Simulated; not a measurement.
One crystal and one scan (scan of one atom of the cell) at two levels, PBE-D3(BJ) (plane waves to 420 eV, PAW, scalar-relativistic) and r2SCAN+rVV10 (plane waves to 500 eV, PAW, scalar-relativistic), each from its own relaxed cell and on its own mesh.

The crystal is ZrSe2 (CdI2 type); one Se atom of a 3-atom cell moves by s along Cartesian z, with its periodic images.

Energies are smeared free energies. ZrSe2 is run without spin polarisation. ZrSe2 was relaxed with its symmetry unable to fall. As the smearing reaches across the gap at some points, energies and forces of such displacements shift with the k mesh and the smearing. With partly filled bands, energies and forces of such displacements shift with the k mesh and the smearing. Both scans cover s from -0.810 to 0.810 Å.

```tsv
quantity	run 1	run 2
Lattice constant a (Å)	3.789	3.735
Lattice constant c (Å)	6.182	6.032
Relaxed volume (Å³/atom)	25.61	24.29
Band gap of the relaxed cell, no spin-orbit coupling (eV)	0.59	0.02
Energy at s = 0.810 Å (meV/cell)	3032	3100
Force along the line at s = -0.810 Å (eV/Å)	4.327	4.324
Force constant k = d²E/ds² at s = 0 (finite differences) (eV/Å²)	8.91	8.83
```

Task: Which run is which level?

Result: Run 2 is PBE-D3(BJ), run 1 is r2SCAN+rVV10. PBE-D3(BJ) gives the higher value for: energy at s = 0.810 Å. PBE-D3(BJ) gives the lower value for: lattice constant a; lattice constant c; relaxed volume; band gap of the relaxed cell, no spin-orbit coupling. They agree on: force along the line at s = -0.810 Å (within 1.5 %); force constant k = d²E/ds² at s = 0 (within 1.5 %). (PBE-D3(BJ)) At this level the bands of ZrSe2 touch or barely overlap; measurements give the solid a gap. Both give the same symmetry of the curve: not even: the positive side lies higher at ±0.810 Å.

(For displaced atoms, the force is minus the slope of the energy, and its curvature is a force constant, which sets phonon frequencies.)
